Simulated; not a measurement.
This cell of TiPbO₃ (tetragonal-perovskite type, space group P4mm) is off equilibrium:

```xyz
5
Lattice="3.7100 0.0000 0.0000 0.0000 3.7100 0.0000 0.0000 0.0000 4.3310" Properties=species:S:1:pos:R:3 pbc="T T T"
Ti     1.8550     1.8550     2.0604
Pb     0.0000     0.0000    -0.0120
O      1.8550     1.8550     3.8282
O      1.8550     0.0000     1.6223
O      0.0000     1.8550     1.6223
```

These are r2SCAN (plane waves to 500 eV, PAW, scalar-relativistic) values and carry that method's errors. k mesh 9×9×8 (Γ-centred), Fermi-Dirac smearing 0.05 eV. E stands for the smeared free energy. Compression counts positive. Some relaxations began with atoms very close together and may have settled on another branch. Spin-orbit coupling is left out, though Pb is heavy. The PAW data are the program's earlier set. TiPbO3 is run without spin polarisation. TiPbO3 was relaxed with its symmetry unable to fall.

Q: What is the stress tensor (GPa)?

A: 
```
   18.0      0.0      0.0
    0.0     18.0      0.0
    0.0      0.0      9.0
```
The pressure, a third of the trace, is 15.0 GPa.

Q: It is the relaxed cell scaled evenly to V/V₀ = 0.900, atoms relaxed where free. What is its energy relative to the relaxed cell?

A: 55.2 meV/atom.

(Under strain, the slope of the energy per volume gives the stress and its curvature an elastic modulus.)
